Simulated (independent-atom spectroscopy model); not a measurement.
## Simulated characterisation of Cu₃AsS₄

Density 4.449 g/cm³ (from a cell in the Crystallography Open Database); formula mass 394 g/mol; mass fractions Cu 48.4 %, As 19.0 %, S 32.6 %.

**X-ray fluorescence.** Simulated primary fluorescence of a thick homogeneous sample (Sherman equation, xraylib cascade cross sections); no secondary enhancement or detector response. Only a fixed set of main lines is modelled (Kα, Kβ; from Sc Lℓ, Lη, Lα, Lβ1-4,6,15, Lγ1-3; from Gd Mα and Mβ, which are rough), and Siegbahn partners within 80 eV are merged at their weighted mean. Lines under 1 keV or 0.3 % are left out.

Conditions: 20.216 keV photons, incidence 60°, take-off 40° from the surface.

```
energy (keV)  assignment  relative intensity  depth (μm)
       8.041    Cu Kα1,2               100.0          16
       8.905    Cu Kβ1,3                16.6          20
      10.532    As Kα1,2                44.3          11
      11.724    As Kβ1,3                 8.2          14
      11.864      As Kβ2                0.31          14
```

The depth is the 1/e sampling depth of each line in this geometry.

**Electron-excited X-ray lines.** Calculated thin-foil intensities (RBEB ionisation, xraylib yields and rates) for an ideal detector. Only a fixed set of main lines is modelled (Kα, Kβ; from Sc Lℓ, Lη, Lα, Lβ1-4,6,15, Lγ1-3; from Gd Mα and Mβ, which are rough), and Siegbahn partners within 80 eV are merged at their weighted mean. Lines under 0.5 % are left out.

Conditions: 200 keV beam, spectrum up to 40 keV.

```
energy (keV)  assignment  relative intensity
       0.811       Cu Lℓ                 5.0
       0.831       Cu Lη                 1.2
       0.929    Cu Lα1,2                80.3
       0.949      Cu Lβ1                20.6
       1.022    Cu Lβ3,4                 4.1
       1.120       As Lℓ                 1.2
       1.282    As Lα1,2                26.4
       1.317      As Lβ1                11.2
       1.384    As Lβ3,4                 1.6
       2.307     S Kα1,2               100.0
       2.464     S Kβ1,3                 6.2
       8.041    Cu Kα1,2                76.7
       8.905    Cu Kβ1,3                10.3
      10.532    As Kα1,2                21.7
      11.724    As Kβ1,3                 3.2
```

**Photoelectron survey.** Simulated without chemical shifts from Dirac-Slater cross sections, dipole angular factors and TPP-2M paths; analyser transmission is flat. The TPP-2M gap parameter is set to 0, which shortens the paths if the solid is an insulator. At this photon energy non-dipole terms are ignored and TPP-2M is extrapolated. Listed are full shells bound by more than 14 eV, with kinetic energy above 150 eV and area above 1 % of the strongest (a doublet is listed only if both partners pass the cuts on binding and kinetic energy, and then whole if its stronger partner passes 1 %); Auger lines and the 2s levels of N, O and F are left out, and shallow levels are bands in real solids.

Conditions: photon energy 5414.7 eV, 54.7° between source and analyser.

```csv
binding energy (eV),assignment,relative intensity
75.1,Cu 3p3/2,5.5
77.3,Cu 3p1/2,2.9
122.5,Cu 3s,7.9
141.2,As 3p3/2,3.5
146.2,As 3p1/2,1.9
162.5,S 2p3/2,2.3
163.6,S 2p1/2,1.2
204.7,As 3s,4.0
230.9,S 2s,10.1
932.7,Cu 2p3/2,38.9
952.3,Cu 2p1/2,20.8
1096.7,Cu 2s,46.1
1323.6,As 2p3/2,22.4
1359.1,As 2p1/2,12.1
1527.0,As 2s,19.8
2472.0,S 1s,100.0
```

**X-ray optical constants.** Calculated from Henke scattering factors for independent atoms, n = 1 − δ + iβ; rough below about 100 eV and near edges. The attenuation length counts photoabsorption alone, and no critical angle is given where β exceeds 0.3 δ.

```
hν (eV)          δ          β  attenuation length (μm)  critical angle (°)
    121  1.373e-02  1.523e-02                   0.0535                   –
 1253.6  4.525e-04  1.416e-04                    0.556                   –
   1760  2.612e-04  6.017e-05                    0.932                1.31
   2970  9.621e-05  1.517e-05                     2.19               0.795
 6403.8  2.079e-05  8.773e-07                     17.6               0.370
12398.4  5.560e-06  3.537e-07                     22.5               0.191
17479.3  2.849e-06  9.880e-08                     57.1               0.137
22162.9  1.773e-06  4.000e-08                      111               0.108
```

The total electron density is 1.25 per Å³.
